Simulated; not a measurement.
Given:

Hypothetical YSi (rock salt) is sheared across one {110} plane: the third cell vector gains the shift, so faults repeat every 6.2 Å. The cut lies between planes 2.06 Å apart; the cell height is held.

```yaml
crystal:
  lattice:
    - [4.12557, 0.00000, 0.00000]
    - [0.00000, 5.83443, 0.00000]
    - [2.06278, 2.91722, 6.18835]
  atoms:
    - { symbol: Si, position: [0.00000, 0.00000, 0.83333] }
    - { symbol: Si, position: [0.33333, 0.33333, 0.16667] }
    - { symbol: Si, position: [0.66667, 0.66667, 0.50000] }
    - { symbol: Y, position: [0.00000, 0.50000, 0.83333] }
    - { symbol: Y, position: [0.33333, 0.83333, 0.16667] }
    - { symbol: Y, position: [0.66667, 0.16667, 0.50000] }
```

In-plane vectors a = (4.126, 0.000) Å, b = (0.000, 5.834) Å, area 24.07 Å². The shift is s times the vector a + b (length 7.146 Å), so s = 1 restores the start. Atoms relax along the normal only. γ = [E(shift) − E(0)] / area.

Calculation: r2SCAN (plane waves to 500 eV, PAW, scalar-relativistic). k mesh 10×10×10 (Γ-centred), Fermi-Dirac smearing 0.05 eV. E is the zero-smearing estimate. Some relaxations began with atoms very close together and may have settled on another branch. With partly filled bands, the k mesh leaves noise in γ, roughly 0.02 J/m² as judged from a few cases. Faults lie only 6.2 Å apart, and holding the cell height raises γ above its relaxed value. Left out: 2 of 12 points, with atoms too close for the PAW data. YSi is run without spin polarisation. YSi was placed on the rocksalt prototype; in this space group it isn't among the measured cells at hand, so it is a hypothetical phase, unless it forms under other conditions. YSi was relaxed with its symmetry unable to fall. γ is measured from zero shift.

The scan covers s from 0.000 to 0.917 in 10 points.

**Question.** Does γ have a local minimum between the ends of the line, and at which s?

**Answer.** s = 0.250; s = 0.750.

**Question.** What is γ at the local minimum s = 0.250?

**Answer.** 0.27 J/m².

**Question.** Which barrier is met on the easier way from s = 0 (or 1) to s = 0.250?

**Answer.** 0.39 J/m².

(The slope of γ gives the shear force per area between the displaced halves; near zero shift its curvature is an elastic stiffness.)
